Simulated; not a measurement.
Given:

Nb₂O₅:
```cif
data_Nb4O10
_chemical_formula_sum 'Nb4 O10'
_space_group_name_H-M_alt 'C2/m'
_space_group_IT_number 12
_space_group_name_Hall '-C 2y'
_cell_length_a 12.89470
_cell_length_b 3.82389
_cell_length_c 3.98292
_cell_angle_alpha 90.000
_cell_angle_beta 90.710
_cell_angle_gamma 90.000
loop_
_space_group_symop_operation_xyz
  'x, y, z'
  '-x, -y, -z'
  '-x, y, -z'
  'x, -y, z'
  'x+1/2, y+1/2, z'
  '-x+1/2, -y+1/2, -z'
  '-x+1/2, y+1/2, -z'
  'x+1/2, -y+1/2, z'
loop_
_atom_site_label
_atom_site_type_symbol
_atom_site_symmetry_multiplicity
_atom_site_Wyckoff_symbol
_atom_site_fract_x
_atom_site_fract_y
_atom_site_fract_z
_atom_site_occupancy
Nb1 Nb 4 i 0.14636 0.00000 0.06654 1
O1 O 4 i 0.14878 0.00000 0.51203 1
O2 O 2 a 0.00000 0.00000 0.00000 1
O3 O 4 i 0.18479 0.50000 0.00395 1
```
(The calculation used a cell of 7 atoms; values per cell refer to that cell.)

This is the r²SCAN-relaxed structure.

### Question
All from r²SCAN in a plane-wave PAW code, unless another level is named. Predict the Bader charges.

### Answer
Nb +2.88, O -1.23 to -1.08 e.

The first step of the workflow began from a Materials Project structure, measured or hypothetical; the Crystallography Open Database copy checked does not list it. COD files the formula under space group No. 3, 15, 139, so this cell is another polymorph or a model. Its standing as an ambient phase is unchecked. The r²SCAN relaxation kept the symmetry of its start; whether a distortion lowers the energy is not shown. No spin polarisation was allowed.

Potentials: the later of the program's two PAW sets.
